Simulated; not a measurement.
CsCl:
Space group Pm-3m (No. 221); a = b = c = 3.9694 Å, α = β = γ = 90.00°

```tsv
atom	site	symmetry	x	y	z
Cs	1a	m-3m	0.0000	0.0000	0.0000
Cl	1b	m-3m	0.5000	0.5000	0.5000
```

Relaxed with LDA.

Decompose the optical modes at the zone centre into irreducible representations, and say which are infrared and Raman allowed.

Point group m-3m: Γ_opt = T1u. Infrared: T1u. Raman: none.

Assign frequencies (DFPT, LDA in a plane-wave PAW code; without the LO–TO term).

T1u 111 cm⁻¹.

Symmetry was held in the LDA relaxation. Scalar-relativistic: spin–orbit coupling is off unless named, which matters more the heavier the elements.

Potentials: the earlier of the program's two PAW sets. The files were generated under PBE; for other functionals the program regenerates the frozen cores, and for LDA and PBEsol the local potential too.
